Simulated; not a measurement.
RbAu:
```cif
data_AuRb
_chemical_formula_sum 'Rb1 Au1'
_space_group_name_H-M_alt 'Pm-3m'
_space_group_IT_number 221
_space_group_name_Hall '-P 4 2 3'
_cell_length_a 4.09622
_cell_length_b 4.09622
_cell_length_c 4.09622
_cell_angle_alpha 90.000
_cell_angle_beta 90.000
_cell_angle_gamma 90.000
loop_
_atom_site_label
_atom_site_type_symbol
_atom_site_symmetry_multiplicity
_atom_site_Wyckoff_symbol
_atom_site_fract_x
_atom_site_fract_y
_atom_site_fract_z
_atom_site_occupancy
Rb1 Rb 1 b 0.50000 0.50000 0.50000 1
Au1 Au 1 a 0.00000 0.00000 0.00000 1
```

Relaxed with r²SCAN.

Give the optical modes at the zone centre with their infrared and Raman activity from DFPT, r²SCAN (plane waves, PAW).

Transverse frequencies, without the LO–TO term; a row sums one degenerate level.

```
ω (cm⁻¹)  degeneracy  IR ((D/Å)²/amu)  Raman (Å⁴/amu)  activity  symmetry
--------  ----------  ---------------  --------------  --------  --------
72                 3             1.53               0        IR       T1u
```

How high does the top mode go among those that the LO–TO term moves?

90 cm⁻¹ for q along x.

The first step of the workflow began from a Materials Project structure, measured or hypothetical; the Crystallography Open Database files this formula in space group No. 221, but the cells were not matched. Whether it is the stable phase at ambient conditions was not checked. The r²SCAN relaxation kept the symmetry of its start; phonons on a q-mesh show no instability. Spin–orbit coupling is left out wherever it is not named.

Potentials: the later of the program's two PAW sets.
